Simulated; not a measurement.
Sb2Os:
Space group Pnnm (No. 58); a = 6.0145 Å, b = 6.7640 Å, c = 3.2541 Å, α = β = γ = 90.00°

```
atom  site  symmetry       x       y       z
----  ----  --------  ------  ------  ------
Sb      4g       ..m  0.1816  0.3579  0.0000
Os      2a     ..2/m  0.0000  0.0000  0.0000
```

Relaxed with PBE.

Question: Which orbitals make up the states near the band edges in plane-wave PAW PBE?

Answer: Top 1 eV of the valence band: Os 5d 58 %, Sb 5p 37 %. Bottom 1 eV of the conduction band: Os 5d 61 %, Sb 5p 30 %, Sb 5s 5 %. Projections are on Löwdin-orthogonalised atomic valence shells; empty p or d shells of many metals are not among them.

Question: Tabulate the density of states.

Answer: States/eV per cell of 6 atoms, in 0.25 eV bins, energy from the valence-band maximum.

```tsv
E (eV)	total	Sb 5p	Os 5d	Sb 5s
-7.89	1.73	0.17	0.23	1.25
-7.64	0.65	0.08	0.05	0.50
-7.39	0.05	0.01	0.00	0.04
-7.14	0.00	0.00	0.00	0.00
-6.89	0.00	0.00	0.00	0.00
-6.64	0.00	0.00	0.00	0.00
-6.39	0.00	0.00	0.00	0.00
-6.14	0.06	0.04	0.01	0.00
-5.89	0.23	0.14	0.02	0.01
-5.64	1.29	0.85	0.20	0.07
-5.39	2.45	1.63	0.42	0.12
-5.14	3.91	2.44	0.84	0.23
-4.89	3.66	2.29	0.81	0.20
-4.64	3.46	2.16	0.86	0.18
-4.39	3.91	2.34	1.15	0.19
-4.14	4.04	2.25	1.43	0.16
-3.89	3.57	1.82	1.45	0.15
-3.64	4.02	1.86	1.88	0.13
-3.39	4.58	2.06	2.25	0.13
-3.14	5.76	2.73	2.59	0.21
-2.89	5.22	2.26	2.57	0.19
-2.64	5.74	2.20	3.14	0.18
-2.39	5.62	2.26	2.92	0.21
-2.14	5.81	2.08	3.30	0.21
-1.89	6.39	2.14	3.85	0.17
-1.64	10.07	2.57	6.95	0.24
-1.39	7.88	2.02	5.45	0.13
-1.14	3.86	1.41	2.19	0.10
-0.89	5.20	2.08	2.80	0.13
-0.64	5.53	1.81	3.43	0.12
-0.39	8.84	3.14	5.25	0.16
-0.14	0.91	0.45	0.41	0.01
0.11	0.00	0.00	0.00	0.00
0.36	0.10	0.03	0.06	0.00
0.61	1.13	0.34	0.70	0.06
0.86	2.98	0.80	1.91	0.17
1.11	4.34	1.29	2.68	0.20
1.36	1.48	0.68	0.59	0.13
1.61	1.51	0.66	0.52	0.23
1.86	2.39	0.94	0.86	0.40
2.11	4.14	1.73	1.42	0.58
2.36	5.42	2.45	1.80	0.62
2.61	4.39	2.22	1.28	0.43
2.86	4.80	2.59	1.17	0.38
3.11	3.80	2.15	0.84	0.25
3.36	4.48	2.75	0.83	0.26
3.61	3.05	2.01	0.50	0.16
3.86	2.41	1.60	0.37	0.10
4.11	3.69	2.26	0.60	0.13
4.36	4.33	2.54	0.68	0.13
4.61	3.93	2.27	0.59	0.12
4.86	3.07	1.80	0.48	0.09
5.11	2.60	1.40	0.34	0.08
```

The first step of the workflow began from a Materials Project structure, measured or hypothetical; the Crystallography Open Database files this formula in space group No. 58, but the cells were not matched. Its standing as an ambient phase is unchecked. The cell was relaxed with PBE under the symmetry of its start; its stability against distortions is not shown here. The run is not spin-polarised. Scalar-relativistic: spin–orbit coupling is off unless named, which matters more the heavier the elements.

Potentials: the later of the program's two PAW sets.
